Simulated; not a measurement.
**Vacancy hop by nudged elastic band: BaYAgSe₃**

input.yaml:

```yaml
crystal:
  lattice:
    - [8.4983, 0.0, 0.0]
    - [2.124575, -7.031797, 0.0]
    - [0.0, 0.0, -10.661467]
  atoms:
    - { symbol: "Y", position: [-0.00206793, -0.00194392, -0.00038776] }
    - { symbol: "Y", position: [-0.00015834, -0.00075388, 0.4973901] }
    - { symbol: Se, position: [0.32040797, 0.72200289, 0.95156235] }
    - { symbol: Se, position: [0.18448292, 0.26936587, 0.45068858] }
    - { symbol: Se, position: [0.18035899, 0.27456178, 0.04713658] }
    - { symbol: Se, position: [0.31836766, 0.72592644, 0.54607379] }
    - { symbol: Ag, position: [0.26493916, 0.9363026, 0.7457883] }
    - { symbol: Se, position: [0.03731537, 0.84865577, 0.25052615] }
    - { symbol: Se, position: [0.45788319, 0.16114834, 0.74836959] }
    - { symbol: Ba, position: [0.12653934, 0.50269562, 0.74644701] }
    - { symbol: Ba, position: [0.37794752, 0.49953542, 0.25083445] }
    - { symbol: "Y", position: [0.49942339, -0.00636593, 0.00090449] }
    - { symbol: "Y", position: [0.49795976, -0.00216714, 0.50023318] }
    - { symbol: Se, position: [0.81688043, 0.72619456, 0.94787788] }
    - { symbol: Se, position: [0.6813919, 0.275719, 0.44946097] }
    - { symbol: Se, position: [0.68133756, 0.27584433, 0.05303282] }
    - { symbol: Se, position: [0.81843976, 0.72135118, 0.55083912] }
    - { symbol: Ag, position: [0.76652901, 0.93499723, 0.74878994] }
    - { symbol: Ag, position: [0.73280218, 0.06023681, 0.25086908] }
    - { symbol: Se, position: [0.53944283, 0.84872432, 0.25199404] }
    - { symbol: Se, position: [0.96102804, 0.15382138, 0.74940409] }
    - { symbol: Ba, position: [0.62191429, 0.49960444, 0.74918819] }
    - { symbol: Ba, position: [0.87882204, 0.49802186, 0.24990667] }
kpoints:
  mp_grid: { grid: [2, 2, 2] }
magnetization:
  spin_polarized: false
scf:
  occupations: { method: fermi_dirac, width: 0.1 }
hamiltonian:
  pseudopotentials: { kind: paw }
  xc: pbe
basis:
  ecutwfc: 420
neb:
  images: 3
  relax_end_points: true
  climbing: true
  f_tol: 0.1
  max_iterations: 40
  order_check: false
  final_atoms:
    - { symbol: "Y", position: [-0.00206793, -0.00194392, -0.00038776] }
    - { symbol: "Y", position: [-0.00015834, -0.00075388, 0.4973901] }
    - { symbol: Se, position: [0.32040797, 0.72200289, 0.95156235] }
    - { symbol: Se, position: [0.18448292, 0.26936587, 0.45068858] }
    - { symbol: Se, position: [0.18035899, 0.27456178, 0.04713658] }
    - { symbol: Se, position: [0.31836766, 0.72592644, 0.54607379] }
    - { symbol: Ag, position: [0.26493916, 0.9363026, 0.7457883] }
    - { symbol: Se, position: [0.03731537, 0.84865577, 0.25052615] }
    - { symbol: Se, position: [0.45788319, 0.16114834, 0.74836959] }
    - { symbol: Ba, position: [0.12653934, 0.50269562, 0.74644701] }
    - { symbol: Ba, position: [0.37794752, 0.49953542, 0.25083445] }
    - { symbol: "Y", position: [0.49942339, -0.00636593, 0.00090449] }
    - { symbol: "Y", position: [0.49795976, -0.00216714, 0.50023318] }
    - { symbol: Se, position: [0.81688043, 0.72619456, 0.94787788] }
    - { symbol: Se, position: [0.6813919, 0.275719, 0.44946097] }
    - { symbol: Se, position: [0.68133756, 0.27584433, 0.05303282] }
    - { symbol: Se, position: [0.81843976, 0.72135118, 0.55083912] }
    - { symbol: Ag, position: [0.76652901, 0.93499723, 0.74878994] }
    - { symbol: Ag, position: [1.22707565, 0.0665003, 0.24577215] }
    - { symbol: Se, position: [0.53944283, 0.84872432, 0.25199404] }
    - { symbol: Se, position: [0.96102804, 0.15382138, 0.74940409] }
    - { symbol: Ba, position: [0.62191429, 0.49960444, 0.74918819] }
    - { symbol: Ba, position: [0.87882204, 0.49802186, 0.24990667] }
```

Run with:

```bash
dft run input.yaml --threads 4 --pin off --max-ram 8192MiB --backend cpu --events-out ev --progress --plain --runs-dir out
```

Origin of the cell: a database entry, scaled a little.

The cell is 2×1×1 cells of BaYAgSe3 with one Ag taken out; atom 19 (Ag) hops into the empty site, 4.21 Å away before the end points are relaxed. All atoms were shaken by about 0.02 Å first.

Output (shortened):

```
SCF iter   1: F=—  HF=-127630.098005 eV  Δρ=1.69e-3  dr2=3.18e-2  defer=1
SCF iter   2: F=—  HF=-127630.114040 eV  Δρ=1.14e-3  dr2=4.12e-2  defer=4
SCF iter   3: F=—  HF=-127630.105659 eV  Δρ=5.80e-4  dr2=9.05e-3  defer=4
[… 2 lines left out …]
SCF iter   6: F=—  HF=-127630.103837 eV  Δρ=1.68e-5  dr2=8.80e-6  defer=3
SCF iter   7: F=—  HF=-127630.103835 eV  Δρ=4.68e-6  dr2=3.46e-7  defer=3
SCF iter   8: F=-127630.103835 eV  HF=-127630.103835 eV  Δρ=1.57e-6  dr2=4.83e-8
NEB iter   1: max|band force component| = 1.384e2 eV/Å  barrier→ = 33.3167 eV  barrier← = 33.3166 eV  Δτ_max = 0.2000 Å  (48 SCF iters)
NEB iter   2: max|band force component| = 2.839e1 eV/Å  barrier→ = 8.4391 eV  barrier← = 8.4390 eV  Δτ_max = 0.1945 Å  (33 SCF iters)
NEB iter   3: max|band force component| = 1.929e1 eV/Å  barrier→ = 5.7642 eV  barrier← = 5.7641 eV  Δτ_max = 0.2000 Å  (29 SCF iters)
NEB iter   4: max|band force component| = 8.384e0 eV/Å  barrier→ = 3.1547 eV  barrier← = 3.1546 eV  Δτ_max = 0.1984 Å  (27 SCF iters)
NEB iter   5: max|band force component| = 4.211e0 eV/Å  barrier→ = 2.2250 eV  barrier← = 2.2249 eV  Δτ_max = 0.1677 Å  (27 SCF iters)
NEB iter   6: max|band force component| = 2.251e0 eV/Å  barrier→ = 1.8251 eV  barrier← = 1.8250 eV  Δτ_max = 0.0773 Å  (28 SCF iters)
NEB iter   7: max|band force component| = 9.196e-1 eV/Å  barrier→ = 1.6786 eV  barrier← = 1.6785 eV  Δτ_max = 0.2000 Å  (26 SCF iters)
NEB iter   8: max|band force component| = 4.994e-1 eV/Å  barrier→ = 1.8400 eV  barrier← = 1.8399 eV  CI = image 2  Δτ_max = 0.0987 Å  (26 SCF iters)
NEB iter   9: max|band force component| = 1.934e-1 eV/Å  barrier→ = 1.6153 eV  barrier← = 1.6152 eV  CI = image 2  Δτ_max = 0.0676 Å  (24 SCF iters)
NEB iter  10: max|band force component| = 1.270e-1 eV/Å  barrier→ = 1.5850 eV  barrier← = 1.5849 eV  CI = image 2  Δτ_max = 0.0181 Å  (23 SCF iters)
NEB iter  11: max|band force component| = 6.380e-2 eV/Å  barrier→ = 1.5817 eV  barrier← = 1.5816 eV  CI = image 2  Δτ_max = 0.0000 Å  (20 SCF iters)
--- NEB band (5 images, 11 band iterations, 311 SCF iterations, 53 more in tests of the images' electronic states and relaxations of end points) ---
  forward barrier  = 1.581727 eV
  backward barrier = 1.581626 eV
  lagrangian_above_aufbau_ev (what the smearing adds, to first order; not taken off the barriers): saddle image -0.137159 eV, end points -0.101395 and -0.101736 eV
  climbing image's point = of an order that was not read
  energies are F+E_penalty+E_count in eV, relative to image 0
  image     s (Å)  Δ vs image 0  max|band force component| (eV/Å)
      0    0.0000      0.000000                                 —
      1    1.2705      0.780464                          8.616e-3
  *   2    2.5410      1.581727                          6.380e-2
      3    3.8561      0.749118                          4.639e-3
      4    5.1714      0.000102                                 —
```

The converged band:

```csv
image,path over all atoms (Å),ΔF (eV),Ag x,y,z (Å)
0,0.00,0.000,6.37,-0.36,-2.66
1,1.27,0.780,7.38,-0.90,-2.66
2,2.54,1.582,8.52,-1.23,-2.66
3,3.86,0.749,9.71,-0.98,-2.66
4,5.17,0.000,10.62,-0.36,-2.66
```

Highest image (2), forces in eV/Å:

```xyz
23
Lattice="8.498 0.000 0.000 2.125 -7.032 0.000 0.000 0.000 -10.661" Properties=species:S:1:pos:R:3:forces:R:3 pbc="T T T" image=2
Y     0.048    0.142    0.039   -0.009    0.010   -0.004
Y     0.048    0.144   -5.357   -0.007    0.009    0.005
Se    4.304   -4.982  -10.103    0.005    0.013   -0.002
Se    2.016   -1.850   -4.715    0.020   -0.005   -0.014
Se    2.015   -1.851   -0.602    0.021   -0.005    0.013
Se    4.304   -4.981   -5.875    0.004    0.013    0.001
Ag    4.302   -6.497   -7.989   -0.002   -0.021    0.001
Se    2.414   -5.747   -2.658    0.010    0.053   -0.001
Se    4.233   -1.122   -7.988   -0.003    0.009    0.000
Ba    2.099   -3.456   -7.990   -0.014    0.015    0.001
Ba    4.276   -3.240   -2.658    0.000    0.025    0.000
Y     4.214   -0.003   -0.034   -0.007   -0.015    0.001
Y     4.214   -0.002   -5.282   -0.004   -0.016   -0.003
Se    8.451   -5.056  -10.115    0.002   -0.009   -0.002
Se    6.488   -1.772   -4.656   -0.017   -0.003   -0.009
Se    6.486   -1.773   -0.659   -0.014   -0.003    0.005
Se    8.451   -5.055   -5.862    0.002   -0.009    0.003
Ag    8.456   -6.583   -7.988    0.013    0.010    0.000
Ag    8.521   -1.234   -2.660    0.007   -0.065    0.003
Se    6.057   -6.245   -2.658    0.003   -0.010    0.001
Se    8.523   -1.008   -7.989   -0.003   -0.001    0.002
Ba    6.405   -3.436   -7.989    0.005    0.001    0.000
Ba    8.323   -4.193   -2.657   -0.013    0.002   -0.001
```

Barrier of this path: 1.58 eV forwards, 1.58 eV backwards, after 11 band iterations.

Caveats: no moments, though an odd count or open d shells may carry them; the k mesh is coarse if the cell is a metal; a small cell with a neutral vacancy and no spin, whose shape can make like sites unlike; the cell is held at a rescaled volume, and strain moves barriers; the hop was drawn among near neighbours and need not be the easiest path; few images and a loose tolerance, and neither the top nor the ends were tested for their order.

Time: 15 min on 4 threads of Arm Neoverse V2, on a shared host, peak memory 4.7 GiB, from the program's own first density.
